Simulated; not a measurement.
TiSe$_{2}$ (CdI2 type, P-3m1) under volume change, r²SCAN+D4 in a plane-wave PAW code, shape and atoms relaxed at each volume.

```
V (Å³/atom)  E − E(relaxed) (meV/atom)     P (GPa)
-----------  -------------------------  ----------
20.321                            20.6        3.88
20.991                             8.1        2.19
21.661                      (withheld)  (withheld)
22.331                             0.0        0.00
23.001                             1.5       -0.75
23.671                      (withheld)  (withheld)
24.341                            10.3       -1.30
```

**Question.** Complete the blanks.

**Answer.** 
- 23.671, E − E(relaxed) (meV/atom): 5.3
- 23.671, P (GPa): -1.09
- 21.661, E − E(relaxed) (meV/atom): 1.9
- 21.661, P (GPa): 0.91

**Question.** What does a third-order Birch–Murnaghan fit give for V₀, B₀ and B′?

**Answer.** V₀ = 22.30 Å³/atom, B₀ = 26.0 GPa, B′ = 11.1.

The cell was relaxed with r²SCAN+D4 under the symmetry of its start; of distortions, only those at the zone centre were tested. No spin polarisation was allowed.

Potentials: the later of the program's two PAW sets.
